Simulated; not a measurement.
Polymorphs of AlPd, each relaxed with PBEsol (plane waves, PAW):

A: P2_13
a = 4.8499 Å, b = 4.8499 Å, c = 4.8499 Å, α = 90.00°, β = 90.00°, γ = 90.00°

| atom | site | symmetry | x | y | z |
|---|---|---|---|---|---|
| Al | 4a | .3. | 0.8444 | 0.8444 | 0.8444 |
| Pd | 4a | .3. | 0.1475 | 0.1475 | 0.1475 |

B: CsCl type (Pm-3m)
a = 3.0417 Å, b = 3.0417 Å, c = 3.0417 Å, α = 90.00°, β = 90.00°, γ = 90.00°

```csv
atom,site,symmetry,x,y,z
Pd,1a,m-3m,0.0000,0.0000,0.0000
Al,1b,m-3m,0.5000,0.5000,0.5000
```

C: rock salt (Fm-3m)
a = b = c = 5.0678 Å, α = β = γ = 90.00°

| atom | site | symmetry | x | y | z |
|---|---|---|---|---|---|
| Pd | 4a | m-3m | 0.0000 | 0.0000 | 0.0000 |
| Al | 4b | m-3m | 0.5000 | 0.5000 | 0.5000 |

Q: Rank these by energy per atom at 0 K (lowest first), as PBEsol gives it.

A: A (+0 meV/atom), B (+39 meV/atom), C (+540 meV/atom)

Typed or built starts, not in the databases checked: C. Standing as an ambient phase not checked: A; B. Perhaps ordered models of mixed-site phases: A. Unstable at this level: C. All cells were relaxed under the symmetry of their starts (and spin orders); stability against distortions was not tested throughout. Rows with no word on spin ran without spin polarisation. Scalar-relativistic: spin–orbit coupling is off unless named, which matters more the heavier the elements.

Energies hold the estimated change up to a 700 eV cutoff; steps of a few meV lie near the error of the meshes.

Potentials: the earlier of the program's two PAW sets. The files were generated under PBE; for other functionals the program regenerates the frozen cores, and for LDA and PBEsol the local potential too.
